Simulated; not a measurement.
ZrO$_{2}$:
```yaml
crystal:
  lattice:
    - [10.20614, 0.00000, 0.00000]
    - [0.00000, 3.42690, 0.00000]
    - [0.00000, 0.00000, 3.76608]
  atoms:
    - { symbol: Zr, position: [0.88112, 0.75000, 0.75048] }
    - { symbol: Zr, position: [0.11888, 0.25000, 0.24952] }
    - { symbol: Zr, position: [0.61888, 0.25000, 0.25048] }
    - { symbol: Zr, position: [0.38112, 0.75000, 0.74952] }
    - { symbol: O, position: [0.21653, 0.75000, 0.40478] }
    - { symbol: O, position: [0.78347, 0.25000, 0.59522] }
    - { symbol: O, position: [0.28347, 0.25000, 0.90478] }
    - { symbol: O, position: [0.71653, 0.75000, 0.09522] }
    - { symbol: O, position: [0.47440, 0.75000, 0.25991] }
    - { symbol: O, position: [0.52560, 0.25000, 0.74009] }
    - { symbol: O, position: [0.02560, 0.25000, 0.75991] }
    - { symbol: O, position: [0.97440, 0.75000, 0.24009] }
```

This is the LDA-relaxed structure. Tensor components refer to the Cartesian frame of this cell.

All from LDA in a plane-wave PAW code, unless another level is named. Estimate the valence-band maximum.

on the Γ–X line, 12 % of the way from Γ (k = -0.062, 0.000, 0.000).

And the conduction-band minimum?

off the standard path, at k = (0.484, 0.305, 0.000).

What about the weight of the conduction-edge state by species (Voronoi cells)?

Zr 64 %, O 36 %.

Space group Pnma. The first step of the workflow began from a Materials Project structure, measured or hypothetical; the Crystallography Open Database copy checked does not list it. It is not the phase usual at ambient conditions (space group No. 14). Symmetry was held in the LDA relaxation; its stability against distortions is not shown here. No spin polarisation was allowed. Spin–orbit coupling is left out wherever it is not named.

Potentials: the later of the program's two PAW sets.
